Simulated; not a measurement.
Input file for the program:

Input:
```yaml
crystal:
  lattice:
    - [5.0982725659, 0.0, 0.0]
    - [0.0, 5.0982725659, 0.0]
    - [0.0, 0.0, 5.0982725659]
  atoms:
    - { symbol: La, position: [0.5, 0.5, 0.0] }
    - { symbol: La, position: [0.0, 0.5, 0.5] }
    - { symbol: La, position: [0.5, 0.0, 0.5] }
    - { symbol: Al, position: [0.0, 0.0, 0.0] }
    - { symbol: N, position: [0.5, 0.5, 0.5] }
kpoints:
  mp_grid: { grid: [8, 8, 8] }
  band_path:
    path:
      - [[0.0, 0.0, 0.0], [0.0, 0.5, 0.0], [0.5, 0.5, 0.0], [0.0, 0.0, 0.0], [0.5, 0.5, 0.5], [0.0, 0.5, 0.0]]  # Γ-X-M-Γ-R-X
      - [[0.5, 0.5, 0.5], [0.5, 0.5, 0.0]]  # R-M
    npoints: 18
hamiltonian:
  xc: r2scan
  pseudopotentials: { kind: paw }
scf:
  n_extra_bands: 10
  convergence: { dr2_threshold: 0.0000000001 }
  occupations: { method: gaussian, width: 0.05 }
checkpoint: { write: metal.run }
output:
  forces: true
  stress: true
  eigenvalues: true
  cutoff_correction: 700 eV
  dos:
    e_range: [-15.0, 12.0]
    de: 0.05
    nscf_kmesh: { grid: [12, 12, 12] }
    projected: { site_lists: { cell: [Al, La, N] } }
```

Output (shortened):

```
La: projections on atomic orbitals take those of the free atom [Kr 4d10] 4f0 5s2 5p6 5d1 6s2, of charge +0.00 (hamiltonian.pseudopotentials.projection_atoms) …
Pseudopotential: La, paw, valence charge 11
Pseudopotential: Al, paw, valence charge 3
Pseudopotential: N, paw, valence charge 5
Functional definition: r2SCAN
Crystal: 5 atoms, lattice volume = 132.516 Å³
Basis set: ecut = 500 eV, 3407 PW (Γ), exchange–correlation on 160×160×160 points (64 copies of the dense FFT grid, shifted against one another)
Bands: 31, of which v1, the nominal top of the filled ones, is band 21 counted from 1 (20 counted from 0)
Symmetry: 48 space group operations
Space group: Pm-3m (ITA 221), of the structure as read, at distance tolerance 5.1e-5 Å
k-points: 35 of 512
SCF iter   1: F=—  HF=-19723.515544 eV  |F-HF|=—  |Δ(HF+E_count)|=         —  Δρ=1.05e-2  dr2=2.79e-1  dr2_τ=9.20e-2  ethr=1.77e-3  ⟨swp⟩=7.0  Hψ=5744  notcnv=0  defer=8
preconditioner: auto → Resta (q_TF=auto, 2.244 Å⁻¹)
SCF iter   2: F=—  HF=-19723.684854 eV  |F-HF|=—  |Δ(HF+E_count)|=   1.69e-1  Δρ=4.50e-3  dr2=3.77e-2  dr2_τ=3.94e-3  ethr=6.82e-4  ⟨swp⟩=3.7  Hψ=2361  notcnv=0  defer=189
SCF iter   3: F=—  HF=-19723.682650 eV  |F-HF|=—  |Δ(HF+E_count)|=   2.20e-3  Δρ=1.86e-3  dr2=5.58e-3  dr2_τ=1.08e-3  ethr=9.19e-5  ⟨swp⟩=3.1  Hψ=1944  notcnv=0  defer=189
SCF iter   4: F=—  HF=-19723.683167 eV  |F-HF|=—  |Δ(HF+E_count)|=   5.18e-4  Δρ=9.20e-4  dr2=9.77e-4  dr2_τ=7.69e-5  ethr=1.36e-5  ⟨swp⟩=2.0  Hψ=1177  notcnv=0  defer=189
SCF iter   5: F=—  HF=-19723.683540 eV  |F-HF|=—  |Δ(HF+E_count)|=   3.72e-4  Δρ=3.23e-4  dr2=1.75e-4  dr2_τ=6.34e-6  ethr=2.38e-6  ⟨swp⟩=2.3  Hψ=1321  notcnv=0  defer=186
SCF iter   6: F=—  HF=-19723.683576 eV  |F-HF|=—  |Δ(HF+E_count)|=   3.69e-5  Δρ=6.47e-5  dr2=7.30e-6  dr2_τ=8.90e-8  ethr=4.27e-7  ⟨swp⟩=2.1  Hψ=1161  notcnv=0  defer=186
SCF iter   7: F=—  HF=-19723.683579 eV  |F-HF|=—  |Δ(HF+E_count)|=   2.73e-6  Δρ=6.24e-6  dr2=4.16e-8  dr2_τ=2.33e-9  ethr=1.78e-8  ⟨swp⟩=2.0  Hψ=1537  notcnv=0  defer=186
SCF iter   8: F=—  HF=-19723.683580 eV  |F-HF|=—  |Δ(HF+E_count)|=   7.10e-7  Δρ=2.00e-6  dr2=6.11e-9  dr2_τ=2.75e-10  ethr=1.01e-10  ⟨swp⟩=2.0  Hψ=1774  notcnv=0  defer=186
SCF iter  10: F=-19723.683580 eV  HF=-19723.683580 eV  |F-HF|=7.28e-12  |Δ(HF+E_count)|=  9.82e-11  Δρ=7.37e-8  dr2=8.61e-12  dr2_τ=2.30e-13  ethr=1.00e-12  ⟨swp⟩=15.9  Hψ=6773  notcnv=0
SCF 1 converged in 10 iterations: F = -19723.683580 eV  dr2 = 8.61e-12
NSCF: frozen V_eff on 110 k-points
NSCF: frozen V_eff on 84 k-points
SCF converged after 10 iterations
Free energy (F): -19723.683580 eV
Harris-Foulkes:  -19723.683580 eV  (|F-HF|=7.28e-12)
Internal energy: -19723.681845 eV  (E = F + TS)
E sigma→0 (E₀):  -19723.682712 eV
Entropy (-TS):   -0.001735 eV (-0.347 meV/atom)
Estimated correction to a cutoff of 700 eV: -0.007638 eV
Fermi energy:    10.613751 eV
--- Per-component energies (eV) ---
  E_band       = -136.794527
  E_kinetic    = 728.673849
  E_local      = -1479.680237  (includes V_loc(G=0)·N_el)
  E_nonlocal   = 336.624625
  E_hartree    = 526.853877
  E_xc         = -492.425418
  E_vxc        = -595.820494  (∫ρ·V_xc dr)
  E_paw        = -16914.319795  (= ΣΔE_a)
  E_vpaw       = -210.612324  (= ΣTr[D̂ρ^β])
  E_aug_tail   = 0.000013  (compensation charges beyond the density's cutoff)
  E_vtau       = 30.312272  (kinetic-family band-sum trace: ∫τ·v_τ [+ j·A + Jᵃ·Aᵃ] dr)
  E_ewald      = -2429.524623
  E_core_change = 0.115865  (= ΣΔE_core)
  E_smearing   = -0.001735  (= −TS)
  E_closure    = 0.000000  (closes the sum)
  Σ components = -19723.683580   (vs F -19723.683580, Δ=0.00e0)
  [band-id]    e_kinetic+e_local+e_nonlocal+2·e_hartree+e_vxc+e_vpaw+e_augmentation_tail+e_vtau = -136.794543   (vs E_band -136.794527, Δ=-1.58e-5)
--- Forces (eV/Å), atoms counted from 1 ---
  atom   1  La     0.00000000     0.00000000     0.00000000
  atom   2  La     0.00000000     0.00000000     0.00000000
  atom   3  La     0.00000000     0.00000000     0.00000000
  atom   4  Al     0.00000000     0.00000000     0.00000000
  atom   5  N      0.00000000     0.00000000     0.00000000
  max |Σ_I F_I| component: 0.0 eV/Å
--- Stress (GPa, compression-positive) ---
       -0.000193       0.000000       0.000000
        0.000000      -0.000193       0.000000
        0.000000       0.000000      -0.000193
  P = ⅓ Tr σ = -0.0002 GPa (-0.002 kbar)
--- Band table (eV; the first three rows and the last of 35) ---
  k-point 0: bands = ["-23.2958", "-22.9532", "-22.9532", "-7.2144", "-7.2144", "-7.2144", "-6.3043", "-6.3043", "-6.3043", "-5.8981", "-5.8981", "-5.8981", "-4.0650", "5.0658", "8.9530", "8.9530", "8.9530", "9.6470", "9.6470", "9.8204", "9.8204", "9.8204", …
  k-point 1: bands = ["-23.2845", "-22.9647", "-22.9530", "-7.2221", "-7.1881", "-7.1881", "-6.3160", "-6.3160", "-6.3113", "-6.0513", "-5.9197", "-5.9197", "-3.8285", "5.1845", "8.6035", "8.8848", "8.8848", "9.5143", "9.8045", "9.8709", "9.9181", "9.9181", …
  k-point 2: bands = ["-23.2528", "-22.9966", "-22.9525", "-7.2384", "-7.1172", "-7.1172", "-6.3548", "-6.3548", "-6.3352", "-6.3282", "-5.9689", "-5.9689", "-3.3327", "5.5114", "7.8327", "8.7805", "8.7805", "9.0618", "9.9941", "9.9941", "10.0094", "10.2440", …
  k-point 34: bands = ["-23.0621", "-23.0621", "-23.0621", "-8.7743", "-7.0296", "-7.0296", "-7.0296", "-5.8829", "-5.8829", "-5.8829", "-5.8381", "-5.8381", "-1.2606", "5.6092", "6.2040", "6.2040", "6.2040", "10.7801", "10.7801", "10.7801", "11.4214", …
```

Cost: roughly 93 core-seconds on shared cores.

The first step of the workflow began from a Materials Project structure, measured or hypothetical; the Crystallography Open Database copy checked does not list it. Its standing as an ambient phase is unchecked. The r²SCAN relaxation kept the symmetry of its start; whether a distortion lowers the energy is not shown. With an odd number of electrons in the cell and no spin polarisation, the count alone makes it a metal. Scalar-relativistic: spin–orbit coupling is off unless named, which matters more the heavier the elements.

Potentials: the later of the program's two PAW sets.

The program is a plane-wave DFT code.
